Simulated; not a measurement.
YB$_{2}$ (MoSi2 or CaC2 type), relaxed with PBE (plane waves, PAW): a = 2.853 Å, b = 2.853 Å, c = 9.162 Å, α = 90.00°, β = 90.00°, γ = 90.00°.

| Property | Result |
|---|---|
| ΔH_f (eV/atom) | 0.72 |

### Question
The same phase is relaxed and computed with PBEsol in the same code. What are the cell and these values now?

### Answer
a = b = 2.8144 Å, c = 9.1117 Å, α = β = γ = 90.00°.

- ΔH_f (eV/atom): 0.66

Constructed cells (a structure type filled with these elements, in neither database checked): YB2, MoSi2 or CaC2 type. Unstable at this level: YB2, MoSi2 or CaC2 type with PBEsol. All cells were relaxed under the symmetry of their starts (and spin orders); stability against distortions was not tested throughout. Rows with no word on spin ran without spin polarisation. Spin–orbit coupling is left out wherever it is not named.

Potentials: the earlier of the program's two PAW sets. The files were generated under PBE; for other functionals the program regenerates the frozen cores, and for LDA and PBEsol the local potential too.

The program is a plane-wave DFT code.

Formation energies count from the lowest solids of the elements computed at the same level, not from gases.
